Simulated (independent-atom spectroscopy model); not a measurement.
**Ion backscattering of SiC**

Material: SiC, density 3.21 g/cm³ (nominal value). Calculated for a thin film: kinematic factor at the mean atomic weight, Rutherford cross section in the laboratory frame with L'Ecuyer screening, area = atoms × cross section. Energy loss, isotope splitting and nuclear resonances are left out, resolution is ideal, and atoms about as light as the ion give no peak.

Conditions: 1 MeV ⁴He ions, scattering angle 170°.

| energy (keV) | assignment | relative intensity | kinematic factor | cross section (b/sr) |
| --- | --- | --- | --- | --- |
| 253 | C | 15.2 | 0.2526 | 0.150 |
| 566 | Si | 100.0 | 0.5657 | 0.987 |
